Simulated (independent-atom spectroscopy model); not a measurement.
# X-ray reflectivity of ZnSe / MoSe₂ / Pd / WO₃ / GaN

Simulated: specular X-ray reflectivity by Parratt recursion with Névot-Croce roughness and Henke factors; no beam divergence or background; θ is the grazing angle of incidence, not 2θ. Photon energy 10000 eV; layers from the top.

| layer | density (g/cm³) | thickness (nm) | roughness of its top (nm) |
| --- | --- | --- | --- |
| ZnSe | 4.96 | 11.6 | 0.3 |
| MoSe₂ | 6.35 | 13.3 | 0.81 |
| Pd | 11.13 | 39.4 | 0.38 |
| WO₃ | 6.79 | 35.8 | 0.3 |
| GaN | 6.15 | substrate | 0.2 |

(θ (°), log₁₀ R): (0.060, -0.02), (0.070, -0.02), (0.080, -0.02), (0.090, -0.03), (0.100, -0.03), (0.110, -0.03), (0.120, -0.04), (0.130, -0.04), (0.140, -0.05), (0.150, -0.05), (0.160, -0.06), (0.170, -0.06), (0.180, -0.07), (0.190, -0.08), (0.200, -0.09), (0.210, -0.10), (0.220, -0.12), (0.230, -0.15), (0.240, -0.18), (0.250, -0.24), (0.260, -0.34), (0.270, -0.54), (0.280, -0.89), (0.290, -0.67), (0.300, -0.38), (0.310, -0.31), (0.320, -0.36), (0.330, -0.51), (0.340, -0.72), (0.350, -0.71), (0.360, -0.61), (0.370, -0.67), (0.380, -0.70), (0.390, -0.80), (0.400, -1.11), (0.410, -1.22), (0.420, -1.32), (0.430, -1.79), (0.440, -2.77), (0.450, -3.14), (0.460, -2.81), (0.470, -1.91), (0.480, -1.58), (0.490, -1.59), (0.500, -1.89), (0.510, -2.22), (0.520, -2.04), (0.530, -1.97), (0.540, -2.19), (0.550, -2.66), (0.560, -2.73), (0.570, -2.61), (0.580, -2.88), (0.590, -2.74), (0.600, -2.17), (0.610, -1.92), (0.620, -1.91), (0.630, -2.10), (0.640, -2.48), (0.650, -2.66)

The reflectivity stays below one half from 0.26° on. Away from its ends the grid shows 6 minima deeper than 0.02 in log₁₀ R, and log₁₀ R is -2.7 at 0.65°. Above the critical angle this step would barely resolve the fastest fringes.
